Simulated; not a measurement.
SiRu:
```
CELL_PARAMETERS angstrom
      2.90971     0.00000     0.00000
      0.00000     2.90971     0.00000
      0.00000     0.00000     2.90971
ATOMIC_POSITIONS crystal
  Si 0.50000 0.50000 0.50000
  Ru 0.00000 0.00000 0.00000
```

Relaxed with PBEsol. Special points in fractions of this cell's reciprocal vectors: Γ (0.000, 0.000, 0.000); X (0.000, 0.500, 0.000); M (0.500, 0.500, 0.000); R (0.500, 0.500, 0.500).

**Question.** List the band energies nearest the Fermi level at these points for the unnamed program at the PBEsol level (PAW).

**Answer.** In eV from the Fermi level; about four levels below and three above (degenerate sets whole), none deeper than 8.9 eV; points with the same levels are listed once.

```
k                          below                     above
-  -----------------------------  ------------------------
Γ  -5.29 -5.29 -0.97 -0.97 -0.97            2.58 2.58 2.58
X        -4.30 -3.44 -3.44 -0.63       1.12 5.32 8.90 8.90
M        -4.36 -4.36 -2.58 -2.58            0.62 3.32 4.41
R        -7.25 -7.25 -7.25 -3.24  0.73 0.73 2.70 2.70 2.70
```

Space group Pm-3m (CsCl type). The workflow started from a Materials Project entry (that database holds measured and hypothetical structures alike); the Crystallography Open Database copy checked does not list it. Whether it is the stable phase at ambient conditions was not checked. The PBEsol relaxation kept the symmetry of its start; its stability against distortions is not shown here. No spin polarisation was allowed. Scalar-relativistic: spin–orbit coupling is off unless named, which matters more the heavier the elements.

Potentials: the earlier of the program's two PAW sets. The files were generated under PBE; for other functionals the program regenerates the frozen cores, and for LDA and PBEsol the local potential too.
